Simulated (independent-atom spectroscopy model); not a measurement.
Model calculation of the specular X-ray reflectivity by Parratt recursion with Névot-Croce roughness and Henke factors; no beam divergence or background; θ is the grazing angle of incidence, not 2θ. Photon energy 8047.8 eV (λ = 1.5406 Å).

Question: A film of CdTe lies on Si (density 2.33 g/cm³, roughness 0.9 nm). What thickness, density and surface roughness give this curve?

(θ (°), log₁₀ R): (0.070, -0.02), (0.090, -0.03), (0.110, -0.04), (0.130, -0.05), (0.150, -0.06), (0.170, -0.07), (0.190, -0.08), (0.210, -0.10), (0.230, -0.11), (0.250, -0.14), (0.270, -0.18), (0.290, -0.26), (0.310, -0.45), (0.330, -0.70), (0.350, -1.00), (0.370, -1.08), (0.390, -1.32), (0.410, -1.52), (0.430, -1.46), (0.450, -1.74), (0.470, -1.94), (0.490, -1.79), (0.510, -1.97), (0.530, -2.33), (0.550, -2.16), (0.570, -2.13), (0.590, -2.47), (0.610, -2.65), (0.630, -2.41), (0.650, -2.48), (0.670, -2.88), (0.690, -2.90), (0.710, -2.67), (0.730, -2.80), (0.750, -3.22), (0.770, -3.15), (0.790, -2.93), (0.810, -3.08), (0.830, -3.52), (0.850, -3.42), (0.870, -3.19), (0.890, -3.33), (0.910, -3.78), (0.930, -3.69), (0.950, -3.45), (0.970, -3.56), (0.990, -4.00), (1.010, -3.99), (1.030, -3.71), (1.050, -3.78)

Answer: The curve was made with thickness 51.2 nm, density 5.38 g/cm³ and roughness 0.85 nm. In a fit the fringe spacing fixes the thickness, the fringe contrast, and the critical angle where the film's is the higher one, the density, and the decay at high angle the roughness. Three successive clear minima on this grid, from 0.83° to 0.99°, give λ/(2Δsin θ) ≈ 55 nm without a refraction correction.
